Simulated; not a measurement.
A starting guess for Ba$_{2}$YHO$_{3}$:

```
CELL_PARAMETERS angstrom
     -2.19000     2.19000     6.85000
      2.19000    -2.19000     6.85000
      2.19000     2.19000    -6.85000
ATOMIC_POSITIONS crystal
  Y  0.00000 0.00000 0.00000
  O  0.50000 0.00000 0.50000
  O  0.00000 0.50000 0.50000
  O  0.16500 0.16500 0.00000
  H  0.83500 0.83500 0.00000
  Ba 0.35500 0.35500 0.00000
  Ba 0.64500 0.64500 0.00000
```

Problem. What pressure and largest force component does DFT-PBE with PAW potentials find here?

Solution. 0.5 GPa and 1.74 eV/Å.

Problem. Cell and atoms are relaxed under the start's symmetry. What changes?

Solution. The volume grows by 0.7 % and the energy changes by -59 meV/atom; space group I4mm. Structure at the end of this first relaxation, on an 8×8×8 k-mesh:
```
CELL_PARAMETERS angstrom
     -2.20683     2.20683     6.79580
      2.20683    -2.20683     6.79580
      2.20683     2.20683    -6.79580
ATOMIC_POSITIONS crystal
  Y  0.01158 0.01158 0.00000
  O  0.49220 0.99220 0.50000
  O  0.99220 0.49220 0.50000
  O  0.17255 0.17255 0.00000
  H  0.83081 0.83081 0.00000
  Ba 0.36345 0.36345 0.00000
  Ba 0.63721 0.63721 0.00000
```

The start of the workflow was typed in or built on a structure type; neither database checked (COD, Materials Project) lists it. Its standing as an ambient phase is unchecked. Symmetry was held in the PBE relaxation; its stability against distortions is not shown here. The run is not spin-polarised. Spin–orbit coupling is left out wherever it is not named.

Potentials: the earlier of the program's two PAW sets.
